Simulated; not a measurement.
Input file for the program:

Input:
```yaml
crystal:
  lattice:
    - [0.0, 2.3995867776, 2.3995867776]
    - [2.3995867776, 0.0, 2.3995867776]
    - [2.3995867776, 2.3995867776, 0.0]
  atoms:
    - { symbol: Ni, position: [0.0, 0.0, 0.0] }
    - { symbol: Al, position: [0.5, 0.5, 0.5] }
kpoints:
  mp_grid: { grid: [15, 15, 15] }
  band_path:
    path:
      - [[0.0, 0.0, 0.0], [0.5, 0.0, 0.5], [0.625, 0.25, 0.625]]  # Γ-X-U
      - [[0.375, 0.375, 0.75], [0.0, 0.0, 0.0], [0.5, 0.5, 0.5], [0.5, 0.25, 0.75], [0.5, 0.0, 0.5]]  # K-Γ-L-W-X
    npoints: 18
basis: { xc_grid: 2 }
hamiltonian:
  xc: pbesol
  pseudopotentials: { paw: { folder: ./paw }, kind: paw }
scf:
  n_extra_bands: 8
  convergence: { dr2_threshold: 0.0000000001 }
  occupations: { method: gaussian, width: 0.1 }
checkpoint: { write: metal.run }
output:
  forces: true
  stress: true
  eigenvalues: true
  cutoff_correction: 700 eV
  dos:
    e_range: [-15.0, 12.0]
    de: 0.05
    nscf_kmesh: { grid: [22, 22, 22] }
    projected: { site_lists: { cell: [Al, Ni] } }
```

Output (shortened):

```
Pseudopotential: Ni, paw, valence charge 18
Pseudopotential: Al, paw, valence charge 3
Functional definition: PBEsol
Crystal: 2 atoms, lattice volume = 27.634 Å³
Basis set: ecut = 420 eV, 537 PW (Γ), exchange–correlation on 48×48×48 points (8 copies of the dense FFT grid, shifted against one another)
Bands: 19, of which v1, the nominal top of the filled ones, is band 11 counted from 1 (10 counted from 0)
Symmetry: 48 space group operations
Space group: Fm-3m (ITA 225), of the structure as read, at distance tolerance 3.0e-5 Å
k-points: 120 of 3375
SCF iter   1: F=—  HF=-6330.188629 eV  |F-HF|=—  |Δ(HF+E_count)|=         —  Δρ=1.32e-1  dr2=4.07e0  ethr=3.10e-3  ⟨swp⟩=4.4  Hψ=9830  notcnv=0  defer=19
preconditioner: auto → none
SCF iter   2: F=—  HF=-6329.827907 eV  |F-HF|=—  |Δ(HF+E_count)|=   3.61e-1  Δρ=7.64e-2  dr2=1.63e0  ethr=3.10e-3  ⟨swp⟩=2.0  Hψ=3919  notcnv=0  defer=319
SCF iter   3: F=—  HF=-6329.549259 eV  |F-HF|=—  |Δ(HF+E_count)|=   2.79e-1  Δρ=2.70e-2  dr2=1.53e-1  ethr=3.10e-3  ⟨swp⟩=2.0  Hψ=2683  notcnv=0  defer=319
SCF iter   4: F=—  HF=-6329.528802 eV  |F-HF|=—  |Δ(HF+E_count)|=   2.05e-2  Δρ=5.72e-3  dr2=5.53e-3  ethr=7.30e-4  ⟨swp⟩=2.1  Hψ=3949  notcnv=0  defer=319
SCF iter   5: F=—  HF=-6329.529927 eV  |F-HF|=—  |Δ(HF+E_count)|=   1.13e-3  Δρ=3.74e-3  dr2=3.04e-3  ethr=2.63e-5  ⟨swp⟩=2.4  Hψ=2555  notcnv=0  defer=319
SCF iter   6: F=—  HF=-6329.529630 eV  |F-HF|=—  |Δ(HF+E_count)|=   2.97e-4  Δρ=1.71e-3  dr2=6.32e-4  ethr=1.45e-5  ⟨swp⟩=1.0  Hψ=1961  notcnv=0  defer=319
SCF iter   7: F=—  HF=-6329.529554 eV  |F-HF|=—  |Δ(HF+E_count)|=   7.57e-5  Δρ=3.62e-4  dr2=2.83e-5  ethr=3.01e-6  ⟨swp⟩=1.0  Hψ=1961  notcnv=0  defer=319
SCF iter   8: F=—  HF=-6329.529549 eV  |F-HF|=—  |Δ(HF+E_count)|=   5.52e-6  Δρ=3.53e-5  dr2=2.75e-7  ethr=1.35e-7  ⟨swp⟩=1.3  Hψ=2011  notcnv=0  defer=319
SCF iter  10: F=-6329.529543 eV  HF=-6329.529543 eV  |F-HF|=9.09e-12  |Δ(HF+E_count)|=  1.18e-11  Δρ=2.12e-7  dr2=8.59e-12  ethr=1.00e-12  ⟨swp⟩=2.5  Hψ=6070  notcnv=0
SCF 1 converged in 10 iterations: F = -6329.529543 eV  dr2 = 8.59e-12
NSCF: frozen V_eff on 110 k-points
NSCF: frozen V_eff on 328 k-points
SCF converged after 10 iterations
Free energy (F): -6329.529543 eV
Harris-Foulkes:  -6329.529543 eV  (|F-HF|=9.09e-12)
Internal energy: -6329.526703 eV  (E = F + TS)
E sigma→0 (E₀):  -6329.528123 eV
Entropy (-TS):   -0.002840 eV (-1.420 meV/atom)
Estimated correction to a cutoff of 700 eV: -0.002853 eV
Fermi energy:    11.319119 eV
--- Per-component energies (eV) ---
  E_band       = -383.481869
  E_kinetic    = 367.408210
  E_local      = -3924.799034  (includes V_loc(G=0)·N_el)
  E_nonlocal   = -102.214838
  E_hartree    = 2031.229043
  E_xc         = -149.559723
  E_vxc        = -174.673734  (∫ρ·V_xc dr)
  E_paw        = -2084.768396  (= ΣΔE_a)
  E_vpaw       = -611.661790  (= ΣTr[D̂ρ^β])
  E_aug_tail   = 0.000977  (compensation charges beyond the density's cutoff)
  E_ewald      = -2467.039370
  E_core_change = 0.216428  (= ΣΔE_core)
  E_smearing   = -0.002840  (= −TS)
  E_closure    = 0.000000  (closes the sum)
  Σ components = -6329.529543   (vs F -6329.529543, Δ=0.00e0)
  [band-id]    e_kinetic+e_local+e_nonlocal+2·e_hartree+e_vxc+e_vpaw+e_augmentation_tail = -383.482122   (vs E_band -383.481869, Δ=-2.53e-4)
--- Forces (eV/Å), atoms counted from 1 ---
  atom   1  Ni     0.00000000     0.00000000     0.00000000
  atom   2  Al     0.00000000     0.00000000     0.00000000
  max |Σ_I F_I| component: 0.0 eV/Å
--- Stress (GPa, compression-positive) ---
        0.014437       0.000000       0.000000
        0.000000       0.014437       0.000000
        0.000000       0.000000       0.014437
  P = ⅓ Tr σ = 0.0144 GPa (0.144 kbar)
--- Band table (eV; the first three rows and the last of 120) ---
  k-point 0: bands = ["-91.3890", "-51.9619", "-51.9619", "-51.9619", "1.3256", "9.2110", "9.2110", "9.2110", "9.2702", "9.2702", "18.2425", "18.2425", "18.2425", "21.9458", "21.9458", "21.9458", "23.0292", "26.3938", "26.3938"]
  k-point 1: bands = ["-91.3890", "-51.9622", "-51.9620", "-51.9620", "1.4139", "9.1793", "9.2180", "9.2180", "9.2669", "9.2669", "17.5744", "18.2016", "18.2016", "21.5483", "22.1065", "22.1065", "24.0021", "25.1621", "25.1621"]
  k-point 2: bands = ["-91.3889", "-51.9628", "-51.9621", "-51.9621", "1.6778", "9.0825", "9.1689", "9.1689", "9.3283", "9.3283", "16.1153", "18.1060", "18.1060", "21.2075", "22.4629", "22.4629", "23.9846", "23.9846", "25.1553"]
  k-point 119: bands = ["-91.3886", "-51.9656", "-51.9654", "-51.9641", "6.8547", "7.9909", "8.0484", "8.8298", "10.0604", "10.5703", "11.0087", "11.2897", "12.3960", "21.4767", "22.8501", "23.1295", "23.3490", "30.0201", "33.1735"]
```

Cost: about 23 core-seconds (a rough figure) on shared cores.

The start of the workflow was typed in or built on a structure type; neither database checked (COD, Materials Project) lists it. It is not the phase usual at ambient conditions (space group No. 221). The PBEsol relaxation kept the symmetry of its start. At this level the phase is mechanically unstable. The run is not spin-polarised.

Potentials: the earlier of the program's two PAW sets. The files were generated under PBE; for other functionals the program regenerates the frozen cores, and for LDA and PBEsol the local potential too.

The program is a plane-wave DFT code.
